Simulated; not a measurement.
Rb$_{2}$LiYBr$_{6}$ in space group Fm-3m (No. 225; Rb on 8c, Li on 4b, Y on 4a, Br on 24e) at seven volumes, DFT-LDA with PAW potentials, shape and atoms relaxed at each. One row is withheld.

| V (Å³/atom) | P (GPa) | gap on the k-mesh (eV) |
|---|---|---|
| 27.115 | 3.09 | 3.73 |
| 28.009 | 1.86 | 3.77 |
| 28.902 | 0.85 | 3.81 |
| 29.796 | 0.00 | 3.85 |
| 30.690 | -0.69 | 3.88 |
| 31.584 | -1.27 | 3.91 |
| 32.478 | ? | ? |

**Question.** Fit the shown pressures and predict the withheld one.

**Answer.** P = (3/2)B₀(x^(7/2) − x^(5/2))[1 + (3/4)(B′ − 4)(x − 1)] with x = (V₀/V)^(2/3). Least squares on the six rows gives V₀ = 29.801 Å³/atom, B₀ = 25.5 GPa, B′ = 5.29. At V = 32.478, x = 0.9443 and P = -1.75 GPa. The run itself gave -1.73 GPa.

**Question.** Do the same for the gap.

**Answer.** A parabola in y = ln(V/V₀) gives E_g = 3.85 + (1.2)y + (-1)y² eV; at y = 0.0860 that is 3.94 eV. The run gave 3.94 eV.

The workflow started from a Materials Project entry (that database holds measured and hypothetical structures alike); the Crystallography Open Database copy checked does not list it. Whether it is the stable phase at ambient conditions was not checked. The LDA relaxation kept the symmetry of its start; phonons on a q-mesh show weakly imaginary modes. The run is not spin-polarised. Scalar-relativistic: spin–orbit coupling is off unless named, which matters more the heavier the elements.

Potentials: the later of the program's two PAW sets.
